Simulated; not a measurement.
LaB₂Ir₃ in space group P6/mmm (No. 191; La on 1a, Ir on 3g, B on 2c) at seven volumes, r²SCAN (plane waves, PAW), shape and atoms relaxed at each. One row is withheld.

```tsv
V (Å³/atom)	P (GPa)
12.629	?
13.046	16.53
13.462	7.93
13.878	0.01
14.295	-6.79
14.711	-12.54
15.128	-17.23
```

### Question
Fit the shown pressures and predict the withheld one.

### Answer
P = (3/2)B₀(x^(7/2) − x^(5/2))[1 + (3/4)(B′ − 4)(x − 1)] with x = (V₀/V)^(2/3). Least squares on the six rows gives V₀ = 13.878 Å³/atom, B₀ = 239 GPa, B′ = 3.94. At V = 12.629, x = 1.0649 and P = 27.14 GPa. The run itself gave 27.71 GPa. The fit assumes one smooth branch, but the cell's shape jumps under compression: from V = 13.462 to 13.046, a grows from 5.53 to 5.56 Å while c shrinks from 3.05 to 2.92 Å. The withheld cell lies on the flatter side of this jump, with only one of the fitted rows, so B₀ and B′ mix two shapes.

The workflow started from an entry of the Crystallography Open Database (COD). Whether it is the stable phase at ambient conditions was not checked. Symmetry was held in the r²SCAN relaxation; whether a distortion lowers the energy is not shown. The run is not spin-polarised. Scalar-relativistic: spin–orbit coupling is off unless named, which matters more the heavier the elements.

Potentials: the later of the program's two PAW sets.
